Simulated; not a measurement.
W$_{2}$CO$_{2}$:
```
CELL_PARAMETERS angstrom
      2.87980     0.00000     0.00000
     -1.43990     2.49398     0.00000
      0.00000     0.00000    37.00000
ATOMIC_POSITIONS crystal
  O  0.00000 0.00000 0.42901
  W  0.66667 0.33333 0.46223
  C  0.00000 0.00000 0.50000
  W  0.33333 0.66667 0.53777
  O  0.00000 0.00000 0.57099
```
The layer is periodic in x and y and isolated along z.

Relaxed with PBE.

Q: Decompose the optical modes at Γ and say which are infrared and Raman allowed.

A: Point group -3m: 2A1g + 2A2u + 2Eg + 2Eu. Infrared: A2u, Eu. Raman: A1g, Eg.

Q: Assign frequencies (DFPT, PBE (plane waves, PAW)).

A: Eg 110, A1g 185, Eg 427, Eu 442, Eu 589, A1g 663, A2u 665, A2u 780 cm⁻¹.

Space group P-3m1 (M2XT2 MXene (hcp sites)-type). The layer was typed in or built on a layer type; whether it exists free-standing was not checked. The cell was relaxed with PBE under the symmetry of its start; its stability against distortions is not shown here. The run is not spin-polarised. No Hubbard U is applied. As this level gives no gap, phonon frequencies hold no LO–TO term and depend on the k-mesh and smearing (Fermi–Dirac, 0.1 eV here). Scalar-relativistic: spin–orbit coupling is off unless named, which matters more the heavier the elements.

Potentials: the later of the program's two PAW sets.
